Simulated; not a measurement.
The cell whose phonons are given is a generated cell of B: the first start was made by placing the elements on the sites of a structure type, and the end was not matched to a known phase here, so it may be hypothetical.

Phonons of a relaxed structure of B by density-functional perturbation theory (low response-accuracy setting, no LO–TO term) at Γ and zone-boundary points with q components 0 or ½ of the primitive reciprocal vectors. Calculation: r2SCAN (plane waves to 500 eV, PAW, scalar-relativistic). Γ-centred k-mesh 18×18×14, Fermi–Dirac smearing 0.05 eV. The values are rounded to 5 cm⁻¹; in metals and narrow-gap cells they move by 10 % and more with mesh and smearing.

```
B
1.0
    1.46875    -2.66075     0.00000
    1.46875     2.66075     0.00000
    0.00000     0.00000     3.26519
B
4
Direct
  0.84420   0.15580   0.90983
  0.34420   0.65580   0.59017
  0.15580   0.84420   0.09017
  0.65580   0.34420   0.40983
```

Space group Cmce (No. 64), AFLOW prototype A_oC8_64_f (A11, as in Ga).

```
q                                 wavenumbers (cm⁻¹; i marks imaginary)
-----------  ----------------------------------------------------------
Γ                   0 (×3), 330, 475, 550, 660, 680, 815, 825, 875, 955
S (½, 0, 0)  440 (×2), 530 (×2), 625 (×2), 755 (×2), 815 (×2), 855 (×2)
Y (½, ½, 0)       110, 355, 405, 525, 535, 610, 655, 785 (×3), 825, 870
Z (0, 0, ½)  365 (×2), 380 (×2), 625 (×2), 645 (×2), 715 (×2), 835 (×2)
```

Q: What do these wavenumbers say about the structure?

A: No instability shows at these points (nothing beyond 15i cm⁻¹, the threshold used here). Other wavevectors were not sampled, so this does not prove stability.

No spin polarisation in the result.
